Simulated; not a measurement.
**TePt: computed property card**

TePt:
```cif
data_PtTe
_chemical_formula_sum 'Pt1 Te1'
_space_group_name_H-M_alt 'P 1'
_space_group_IT_number 1
_cell_length_a 3.42753
_cell_length_b 3.42753
_cell_length_c 3.42753
_cell_angle_alpha 90.000
_cell_angle_beta 90.000
_cell_angle_gamma 90.000
loop_
_space_group_symop_operation_xyz
  'x, y, z'
loop_
_atom_site_label
_atom_site_type_symbol
_atom_site_fract_x
_atom_site_fract_y
_atom_site_fract_z
_atom_site_occupancy
Pt1 Pt 0.00000 0.00000 0.00000 1
Te1 Te 0.50000 0.50000 0.50000 1
```

Space group Pm-3m (No. 221), CsCl type; conventional cell a = b = c = 3.428 Å, α = β = γ = 90.00°.

Method: DFT-r²SCAN with PAW potentials. The cell and atoms are relaxed at this level. Other levels are named where they apply.

### Cell and energy

Volume per atom: 20.13 Å³
Density: 13.31 g/cm³
Formation energy from the elements (no fitted shifts): 0.26 eV/atom

### Electronic structure

- Electronic character = metallic (no gap)
- Density of states at the Fermi level = 0.40 states/eV per atom (mean over ±0.08 eV)
- Gap with spin–orbit coupling = none (metallic)

### Mechanics

- Bulk modulus (Birch–Murnaghan fit) = 132 GPa
- Pressure derivative B′ = 5.2
- Elastic constants (relaxed ions, GPa) = C11 = 137, C12 = 131, C44 = 31.6
- Mechanical stability = stable (all eigenvalues of C positive)

### Charges

- Bader charges: Pt -0.37, Te +0.37 e

The start of the workflow was typed in or built on a structure type; neither database checked (COD, Materials Project) lists it. COD files the formula under space group No. 166, 194, so this cell is another polymorph or a model. Its standing as an ambient phase is unchecked. Symmetry was held in the r²SCAN relaxation; whether a distortion lowers the energy is not shown. No spin polarisation was allowed. Its formation energy is positive at this level, so the cell may be metastable or incomplete. As this level gives no gap, shear constants depend on the k-mesh and smearing (Fermi–Dirac, 0.1 eV here). The references are the lowest solids computed at this level, not always the standard phases. Scalar-relativistic: spin–orbit coupling is off unless named, which matters more the heavier the elements.

Potentials: the earlier of the program's two PAW sets. The files were generated under PBE; for other functionals the program regenerates the frozen cores, and for LDA and PBEsol the local potential too.
